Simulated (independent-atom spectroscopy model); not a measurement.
Simulated ion backscattering from a thin film (Rutherford cross sections with L'Ecuyer screening, mean atomic weights, no energy loss or resonances); ideal resolution, and atoms about as light as the ion give no peak. Conditions: 1.5 MeV ⁴He ions, scattering angle 170°.

Q: Which composition gives this spectrum?

```
energy (keV)  relative intensity
        1052                26.1
        1168               100.0
```

In this model the signal per atom, relative to the largest, is 0.521 for the peak at 1052, 1.00 for the peak at 1168.

A. ScCu₃
B. ScCu
C. Sc₂Cu
D. ScCu₂

A: D. Assignments: 1052 Sc, 1168 Cu. Intensity over signal per atom gives Sc 26.1/0.521 ≈ 50, Cu 100.0/1.00 ≈ 100, in the ratio 1 : 2.
